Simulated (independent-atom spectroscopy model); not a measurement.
Simulated ion backscattering from a thin film (Rutherford cross sections with L'Ecuyer screening, mean atomic weights, no energy loss or resonances); ideal resolution, and atoms about as light as the ion give no peak. Conditions: 2 MeV ⁷Li ions, scattering angle 160°.

Q: Which composition gives this spectrum?

```tsv
energy (keV)	relative intensity
1599	58.1
1647	100.0
```

In this model the signal per atom, relative to the largest, is 0.774 for the peak at 1599, 1.00 for the peak at 1647.

A. Ce₂Sb₃
B. Ce₄Sb₃
C. Ce₂Sb
D. CeSb₂

A: B. Assignments: 1599 Sb, 1647 Ce. Intensity over signal per atom gives Sb 58.1/0.774 ≈ 75, Ce 100.0/1.00 ≈ 100, in the ratio 3 : 4.
